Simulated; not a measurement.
**³³S NMR of the central transition in NbAgSe2S2O5**

Cell: a diffraction structure from the COD, relaxed with PBE at fixed cell and then changed (all 4 O of one site replaced by S, ions relaxed).

Space group Cmcm (No. 63); a = 10.8130, b = 7.7920, c = 7.3630 Å.

| site | Wyckoff | site symmetry | x | y | z |
| --- | --- | --- | --- | --- | --- |
| Nb | 4a | 2/m.. | 0.0000 | 0.0000 | 0.5000 |
| Ag | 4b | 2/m.. | 0.5000 | 0.0000 | 0.0000 |
| Se | 8g | ..m | 0.2838 | 0.7531 | 0.2500 |
| S | 8g | ..m | 0.3578 | 0.0084 | 0.2500 |
| O13 | 16h | 1 | 0.3688 | 0.6716 | 0.4381 |
| O21 | 4c | m2m | 0.5000 | 0.5795 | 0.7500 |

One atom of each set is listed; the run and its k-mesh use a cell of 22 atoms with edges of 6.66, 6.66, 7.36 Å.

Computed with an electronic-structure code: DFT, PBE, plane waves and PAW, scalar-relativistic, 420 eV cutoff, Γ-centred 4×4×3 k-points, Fermi–Dirac smearing 0.02 eV.

³³S has I = 3/2 and Q = -69.40 mb (Pyykkö 2018); at 16.4 T its Larmor frequency is ν₀ = 53.7 MHz. Only the quadrupole interaction is simulated: positions count from each site's isotropic chemical shift, and shift anisotropy, dipolar and J coupling are left out.

Simulated pattern of one S site (static powder, Gaussian broadening 30 kHz):

(offset (kHz), height): (-809.6, 0), (-776.5, 0), (-743.5, 18), (-710.4, 61), (-677.4, 77), (-644.3, 100), (-611.3, 79), (-578.2, 61), (-545.2, 53), (-512.1, 48), (-479.1, 44), (-446.0, 42), (-413.0, 40), (-379.9, 38), (-346.9, 37), (-313.8, 36), (-280.8, 35), (-247.7, 34), (-214.7, 34), (-181.6, 33), (-148.6, 33), (-115.5, 33), (-82.5, 33), (-49.4, 33), (-16.4, 32), (16.7, 26), (49.7, 26), (82.8, 27), (115.8, 28), (148.9, 29), (181.9, 31), (215.0, 34), (248.0, 37), (281.1, 42), (314.1, 52), (347.2, 76), (380.2, 86), (413.3, 22), (446.3, 0), (479.4, 0)

(1) Which |C_Q| and η does the pattern imply?

## Answers

(1) The pattern spans 1140 kHz before broadening and its centre of gravity is at -207 kHz, which fixes P_Q; the places of the horns and steps fix η. That gives P_Q = 21.1 MHz, |C_Q| = 21.0 MHz and η = 0.07. The sign of C_Q can't be read from the pattern.

At S V_zz points along its shortest bond, to Se (within 11°).

With ν_Q/ν₀ up to 0.20, terms beyond second order are no longer negligible.

The substituted crystal keeps its parent's cell, where the PBE pressure is 15 GPa, so with PBE the cell would grow if it were relaxed. Without spin–orbit coupling (the program notes it for Ag) the gradients can shift by some per cent, and by up to a factor of two, as the program warns. With a gap of 0.15 eV under a smearing of 0.02 eV the band edges are partly filled, so small gradients can hang on the smearing and the k-mesh.

Time and hardware: the run behind this (22 atoms in its input) needed 5 min (wall time) on one thread of AMD EPYC 7R43 (Zen 3). The command was `dft run input.yaml --threads 1 --pin off --max-ram 3072MiB --backend cpu --events-out ev --progress --plain --runs-dir out`. The host was shared with other jobs. The program was a development build.
